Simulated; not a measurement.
SnO₂ (CdI2 type, P-3m1), PBE in a plane-wave PAW code, all energies at zero smearing, with the estimated change up to a 700 eV cutoff added, with one set of potentials and settings (totals compare only within such a set). Cell of 3 atoms (1 Sn, 2 O): -7158.546 eV.

```tsv
element	reference phase	E (eV/atom)
Sn	Fd-3m, 2 atoms in the cell	-6024.2128
O	C2/m, 4 atoms in the cell, spin-polarised	-565.0000
```

Formation energy per atom, worked out: (-7158.546 − 1×(-6024.2128) − 2×(-565.0000))/3 = -1.444 eV/atom (-139 kJ per mol of atoms), at 0 K, without zero-point energy or fitted corrections.

A made-up cell: these elements were put on the sites of a structure type; neither database checked (COD, Materials Project) lists it. It is not the phase usual at ambient conditions (space group No. 136). The PBE relaxation kept the symmetry of its start; its stability against distortions is not shown here. A crystal of weakly bound layers computed without a dispersion correction: the cell and the soft elastic constants depend strongly on that. The references are the lowest solids computed at this level, not always the standard phases (solids in place of the gases). Spin–orbit coupling is left out wherever it is not named.

Potentials: the later of the program's two PAW sets.
